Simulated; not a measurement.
The cell is COD entry 1008976, as deposited and not checked against the literature; nothing was relaxed.

Input and log of a run on CmAs: DFT, PBE, all-electron PAW with datasets made for the crystal, scalar-relativistic.

```yaml
crystal:
  lattice:
    - [0.0, 2.9505, 2.9505]
    - [2.9505, 0.0, 2.9505]
    - [2.9505, 2.9505, 0.0]
  atoms:
    - { symbol: Cm, position: [0.5, 0.5, 0.5], spin: 7.0 }
    - { symbol: As, position: [0.0, 0.0, 0.0] }
magnetization:
  spin_polarized: true
kpoints:
  mp_grid: { grid: [11, 11, 11] }
  band_path:
    path:
      - [0.0, 0.0, 0.0]
      - [0.5, 0.0, 0.5]
      - [0.625, 0.25, 0.625]
      - [0.375, 0.375, 0.75]
      - [0.0, 0.0, 0.0]
      - [0.5, 0.5, 0.5]
      - [0.5, 0.25, 0.75]
      - [0.5, 0.0, 0.5]
    npoints: 8
scf:
  occupations: { method: fermi_dirac, width: 0.08 }
hamiltonian:
  xc: pbe
  pseudopotentials: { kind: all_electron, datasets: crystal }
output:
  forces: true
  stress: true
  eigenvalues: true
  efg: { contact_densities: true }
```

Output:

```
hamiltonian.pseudopotentials.datasets: crystal makes datasets for this crystal and solves the spheres of its atoms anew in each pass: cutoff 300.0 eV, the density's 1200.0 eV; for an error of 0.50 meV an atom under PBE, 1.0 meV for the cell; an energy difference from a run of another recipe may be off by several times the error for the cell, under r2SCAN by more, where some 0.1 meV an atom stays at smaller errors; As in spheres of 1.376 Å, 15 of its electrons in bands; Cm in spheres of 1.376 Å, 18 of its electrons in bands
Cm: output.efg is read without spin–orbit coupling, which moves field gradients at and beside such atoms by some per cent and up to a factor of two; PAW files take it under magnetization.noncollinear and magnetization.spin_orbit
Engine: dft
Pseudopotentials: kind: all_electron
Pseudopotential: Cm, paw, valence charge 18, recommended cutoff 300 eV (normal), Koelling and Harmon's equation, gaussian nucleus
Pseudopotential: As, paw, valence charge 15, recommended cutoff 300 eV (normal), Koelling and Harmon's equation, gaussian nucleus
Functional definition: PBE
  parameter kappa = 0.804
  parameter beta = 0.06672455060314922
  exchange = pbe_x(kappa = kappa, mu = beta*pi^2/3)
  correlation = pbe_c(beta = beta)
a search for the magnetic state begins, with frozen cores and fixed partial waves. It gives no result and prints no iterations
the search for the magnetic state of this step took 11 SCF iterations with frozen cores. It stayed in its first state, in which the spheres begin
Crystal: 2 atoms, lattice volume = 51.371 Å³
Basis set: ecut = 300 eV, 609 PW (Γ), exchange–correlation on 48×48×48 points (8 copies of the dense FFT grid, shifted against one another)
Bands: 24, of which v1, the nominal top of the filled ones, is band 17 counted from 1 (16 counted from 0)
Symmetry: 48 space group operations
Space group: Fm-3m (ITA 225), of the structure as read, at distance tolerance 3.7e-5 Å
Magnetic group: BNS 225.116 (UNI 1618), of the structure as read, at distance tolerance 3.7e-5 Å
k-points: 56 of 1331
Non-local potential: Cm, projectors of the file, l = 0: 2, l = 1: 2, l = 2: 1, l = 3: 2
Non-local potential: As, projectors of the file, l = 0: 1, l = 1: 1, l = 2: 3
PAW form: soft (Blöchl's): semilocal exchange-correlation on the pseudo side does not see the compensation charge
PAW one-centre angular grid: Cm, 590 points (default); XC on its mesh's 1793 points in the sphere
PAW one-centre angular grid: As, 590 points (default); XC on its mesh's 1909 points in the sphere
Initial density: read from a saved state, or passed on in memory by an earlier SCF of this step, an earlier step, the calling program or the single point that the run made first
Starting moments: Σ|m| = 7 μB on 1 of 2 sites; this step starts from the density that it was given
Initial wavefunctions: pseudopotential atomic-orbital guess
Functional: x = pbe(κ = 0.804, μ = 0.2195149727645171), c = pbe(β = 0.06672455060314922)
iter 1 solved again at ethr=7.82e-6 eV; its pass at ethr=1.00e-1 eV (dr2=2.58e-3 eV) is discarded
SCF iter   1: F=—  HF=-910509.655410 eV  |F-HF|=—  |Δ(HF+E_count)|=         —  Δρ=7.72e-3 (↑7.72e-3 ↓5.87e-3)  dr2=5.03e-3  dr2_m=1.64e-2  M=6.964 μB ∫|m|=7.148 μB  β_m=0.30  ethr=7.82e-6  ⟨swp⟩=10.3  Hψ=20302  notcnv=0
preconditioner: auto → Kerker (q_TF=auto, 2.534 Å⁻¹)  [metal: Δε(μ)=0.057 eV  Ē_g=10.923 eV  σ=0.080 eV  W_gap=0.17  n_scr=14 (ndim 8)  ℏωp=23.7 eV  f_vac=0.000  D(μ)=0.32/eV (n_scr^D=0)]
spin=Collinear: Kerker preconditioning applied to the charge; magnetization (m = ρ↑ − ρ↓) channel mixes plain (no charge-response kernel on spin).
SCF iter   2: F=—  HF=-910509.645076 eV  |F-HF|=—  |Δ(HF+E_count)|=   1.03e-2  Δρ=5.66e-3 (↑5.66e-3 ↓4.25e-3)  dr2=2.03e-3  dr2_m=8.93e-3  M=6.965 μB ∫|m|=7.149 μB  β_m=0.65  ethr=7.82e-6  ⟨swp⟩=3.2  Hψ=5761  notcnv=0  defer=11
SCF iter   3: F=—  HF=-910509.634159 eV  |F-HF|=—  |Δ(HF+E_count)|=   1.09e-2  Δρ=1.00e-3 (↑4.45e-4 ↓1.00e-3)  dr2=3.95e-4  dr2_m=1.50e-4  M=6.965 μB ∫|m|=7.147 μB  β_m=0.68  ethr=6.15e-6  ⟨swp⟩=3.2  Hψ=6759  notcnv=0  defer=5
SCF iter   4: F=—  HF=-910509.639535 eV  |F-HF|=—  |Δ(HF+E_count)|=   5.38e-3  Δρ=4.78e-4 (↑4.78e-4 ↓4.28e-4)  dr2=9.31e-5  dr2_m=6.06e-5  M=6.965 μB ∫|m|=7.146 μB  β_m=0.68  ethr=1.20e-6  ⟨swp⟩=3.3  Hψ=7566  notcnv=0  defer=3
SCF iter   5: F=—  HF=-910509.639607 eV  |F-HF|=—  |Δ(HF+E_count)|=   7.23e-5  Δρ=2.06e-4 (↑1.93e-4 ↓2.06e-4)  dr2=2.73e-5  dr2_m=7.81e-6  M=6.964 μB ∫|m|=7.146 μB  β_m=0.58  ethr=2.82e-7  ⟨swp⟩=2.9  Hψ=12284  notcnv=0  defer=2
SCF iter   6: F=—  HF=-910509.639515 eV  |F-HF|=—  |Δ(HF+E_count)|=   9.23e-5  Δρ=1.52e-4 (↑1.52e-4 ↓1.42e-4)  dr2=2.01e-5  dr2_m=2.62e-6  M=6.964 μB ∫|m|=7.146 μB  β_m=0.79  ethr=8.27e-8  ⟨swp⟩=3.0  Hψ=5309  notcnv=0  defer=1
SCF iter   7: F=—  HF=-910509.639450 eV  |F-HF|=—  |Δ(HF+E_count)|=   6.46e-5  Δρ=7.44e-5 (↑5.71e-5 ↓7.44e-5)  dr2=9.79e-6  dr2_m=1.72e-7  M=6.964 μB ∫|m|=7.146 μB  β_m=0.76  ethr=6.11e-8  ⟨swp⟩=3.5  Hψ=5826  notcnv=0  defer=1
SCF iter   8: F=—  HF=-910509.639444 eV  |F-HF|=—  |Δ(HF+E_count)|=   6.35e-6  Δρ=4.20e-5 (↑4.20e-5 ↓1.78e-5)  dr2=1.06e-6  dr2_m=1.78e-7  M=6.964 μB ∫|m|=7.146 μB  β_m=0.70  ethr=2.97e-8  ⟨swp⟩=3.3  Hψ=5973  notcnv=0  defer=1
SCF iter   9: F=—  HF=-910509.639443 eV  |F-HF|=—  |Δ(HF+E_count)|=   3.87e-7  Δρ=1.30e-5 (↑1.30e-5 ↓1.30e-5)  dr2=1.39e-7  dr2_m=4.27e-8  M=6.964 μB ∫|m|=7.146 μB  β_m=0.85  ethr=3.21e-9  ⟨swp⟩=4.0  Hψ=5876  notcnv=0
SCF iter  10: F=—  HF=-910509.639443 eV  |F-HF|=—  |Δ(HF+E_count)|=   1.52e-7  Δρ=4.67e-6 (↑3.49e-6 ↓4.67e-6)  dr2=1.79e-8  dr2_m=2.70e-9  M=6.964 μB ∫|m|=7.146 μB  β_m=0.93  ethr=4.21e-10  ⟨swp⟩=3.5  Hψ=5796  notcnv=0
iter 11 solved again at ethr=2.76e-12 eV; its pass at ethr=5.41e-11 eV (dr2=9.11e-10 eV) is discarded
SCF iter  11: F=-910509.639443 eV  HF=-910509.639443 eV  |F-HF|=1.16e-10  |Δ(HF+E_count)|=   8.61e-9  Δρ=6.48e-7 (↑6.48e-7 ↓6.28e-7)  dr2=9.20e-10  dr2_m=1.15e-11  M=6.964 μB ∫|m|=7.146 μB  ethr=2.76e-12  ⟨swp⟩=3.2  Hψ=10683  notcnv=0  defer=1
SCF 1 converged in 11 iterations: F = -910509.639445 eV  dr2 = 9.20e-10
  Residual-converged pass: ⟨swp⟩=2.0  Hψ=2932  notcnv=0  max |occ|·‖R‖ = 5.3e-6 eV (tolerance 5.3e-6 eV)  dr2=9.20e-10  dr2_m=1.15e-11  dr2_onsite=4.46e-8  max |Δocc| = 5.4e-11
  greatest PAW one-centre occupation: 0.999 electrons in one spin orbital (limit 2), on the Cm atom at site 0 (counted from 0), in its partial waves of l = 0
NSCF: frozen V_eff on 57 k-points
SCF converged after 11 iterations
Magnetization: 6.9643 μB (19.9822 up, 13.0178 down)
Absolute magnetization: 7.1461 μB (∫|ρ↑−ρ↓|)
Spin contamination: 0.1397 ħ² per cell (⟨S²⟩ above its minimum at these occupations)
Per-site moments (μB) at R_I (Å): [(6.701709571747592, 1.2170812500000001), (-0.08771042503381872, 1.2170812500000001)]
Free energy (F): -910509.639445 eV
Harris-Foulkes:  -910509.639445 eV  (|F-HF|=1.16e-10)
Internal energy: -910509.632301 eV  (E = F + TS)
E sigma→0 (E₀):  -910509.635873 eV
Entropy (-TS):   -0.007144 eV (-3.572 meV/atom)
Past the cutoff: the bands carry plane waves up to 1.75 times it, of which those up to 1.5 times it add -0.002080 eV an atom, each by itself; the spheres take 0.000767 eV an atom off the energy for waves past 1.75 times it
By the cutoff:   a pressure is off by up to 0.010 GPa (1.2 times the spheres' own share and the shells' term, over an atom's volume, and 0.004 GPa: a bound that held against runs at twice the plane waves)
Past the cutoffs: a stress includes 0.0079 GPa for waves and charges beyond them, in addition to the slope of what the spheres take
In the spheres:  the bands' charges fall short by 1.5e-6 e at most (sound up to 1e-3)
Fermi energy:    16.238420 eV
--- Per-component energies (eV) ---
  The terms above E_closure are by the made datasets' own strengths, without shells solved beside the bands.
--- Forces (eV/Å), atoms counted from 1 ---
  atom   1  Cm     0.00000000    -0.00000000     0.00000000
  atom   2  As    -0.00000000     0.00000000     0.00000000
  max |Σ_I F_I| component: 1.18e-29 eV/Å
--- Stress (GPa, compression-positive) ---
        0.964707      -0.000000       0.000000
       -0.000000       0.964707      -0.000000
        0.000000      -0.000000       0.964707
  P = ⅓ Tr σ = 0.9647 GPa (9.647 kbar)
--- PAW observables at the nuclei: V_zz in 10²¹ V/m², potentials from the cell's mean, atoms counted from 1 ---
  atom   1  Cm V_zz =    -0.000000   η = 0.0000   by run symmetry: forbidden
            electrostatic potential = -22897.120921 V   contact ρ = 50232824.963211 e/Å³   contact ρ_s (e/Å³): all electrons -14.775689, valence +100.092829
  atom   2  As V_zz =    -0.000000   η = 0.0000   by run symmetry: forbidden
            electrostatic potential = -4521.934029 V   contact ρ = 235562.632106 e/Å³   contact ρ_s (e/Å³): all electrons -1.434987, valence -1.443670
--- Band table (eV; the first three rows and the last of 112) ---
  k-point 0 ↑: bands = ["-35.4414", "-18.3476", "-18.3476", "-18.3338", "-18.3338", "-18.3338", "-5.2932", "-5.2932", "-5.2932", "5.0355", "12.9889", "12.9889", "12.9889", "13.2946", "13.5142", "13.5142", "13.5142", "17.2838", "17.2838", "17.2838", "17.3149", "17.3149"]
  k-point 1 ↑: bands = ["-35.4410", "-18.3477", "-18.3477", "-18.3338", "-18.3337", "-18.3337", "-5.3212", "-5.2949", "-5.2949", "5.1484", "12.9428", "13.0018", "13.0018", "13.3015", "13.4976", "13.4976", "13.5148", "16.1438", "16.5168", "16.5168", "17.5493", "17.5493"]
  k-point 2 ↑: bands = ["-35.4398", "-18.3479", "-18.3479", "-18.3337", "-18.3336", "-18.3336", "-5.3949", "-5.2997", "-5.2997", "5.4649", "12.7830", "13.0428", "13.0428", "13.3204", "13.4570", "13.4570", "13.5165", "14.9421", "15.6276", "15.6276", "17.9135", "17.9810"]
  k-point 55 ↓: bands = ["-31.6828", "-18.3641", "-18.3630", "-18.3496", "-18.3494", "-18.3488", "-2.8164", "-2.8104", "-2.7005", "6.3642", "13.5172", "14.3807", "14.4707", "16.9701", "17.0515", "17.2353", "17.2553", "17.3361", "17.3882", "17.5545", "19.6386", "20.4570"]
```

Where the f shell is localised, expect the real compound to differ from this run without U.

Runs of this kind can end on a higher state of the open shell or of the magnetic order, so this needn't be the ground state of the method.

The run behind this (2 atoms in its input) took 55 s of wall time on one thread (processor not recorded). The program was a development build.
